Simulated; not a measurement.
Ge₂Pt:
```cif
data_Ge4Pt2
_chemical_formula_sum 'Ge4 Pt2'
_space_group_name_H-M_alt 'P 1'
_space_group_IT_number 1
_cell_length_a 5.82898
_cell_length_b 6.27873
_cell_length_c 2.98937
_cell_angle_alpha 90.000
_cell_angle_beta 90.000
_cell_angle_gamma 90.000
loop_
_space_group_symop_operation_xyz
  'x, y, z'
loop_
_atom_site_label
_atom_site_type_symbol
_atom_site_fract_x
_atom_site_fract_y
_atom_site_fract_z
_atom_site_occupancy
Ge1 Ge 0.83141 0.37222 0.00000 1
Ge2 Ge 0.16859 0.62778 0.00000 1
Ge3 Ge 0.33141 0.12778 0.50000 1
Ge4 Ge 0.66859 0.87222 0.50000 1
Pt1 Pt 0.00000 0.00000 0.00000 1
Pt2 Pt 0.50000 0.50000 0.50000 1
```

This is the PBE-relaxed structure.

Question: All from the unnamed program at the PBE level (PAW), unless another level is named. Give the electronic character.

Answer: metallic (no gap).

Question: Predict the density of states at the Fermi level.

Answer: 0.36 states/eV per atom (mean over ±0.08 eV).

Question: And the formation energy from the elements (no fitted shifts)?

Answer: -0.34 eV/atom.

Space group Pnnm. The first step of the workflow began from a Materials Project structure, measured or hypothetical; the Crystallography Open Database files this formula in space group No. 58, but the cells were not matched. Whether it is the stable phase at ambient conditions was not checked. Symmetry was held in the PBE relaxation; whether a distortion lowers the energy is not shown. The run is not spin-polarised. The references are the lowest solids computed at this level, not always the standard phases. Spin–orbit coupling is left out wherever it is not named.

Potentials: the later of the program's two PAW sets.
